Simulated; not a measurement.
Free-standing sheets of SiS2, P2_1/c layer and SnS2, 1T layer are relaxed with plane-wave PAW LDA. Aligned at the vacuum level, what band offsets and what type of junction result?

SiS2: VBM -6.58, CBM -3.51 eV; SnS2: VBM -6.88, CBM -5.43 eV. Valence offset 0.30 eV (SiS2 higher), conduction offset 1.92 eV (SnS2 lower): type II (staggered).

Natural alignment of Kohn–Sham levels: no interface dipole, strain or quasiparticle shift.

All cells were relaxed under the symmetry of their starts (and spin orders); stability against distortions was not tested throughout. Scalar-relativistic: spin–orbit coupling is off unless named, which matters more the heavier the elements.

Potentials: the later of the program's two PAW sets.

Edges and masses are those of Kohn–Sham bands, whose gap is no quasiparticle gap.
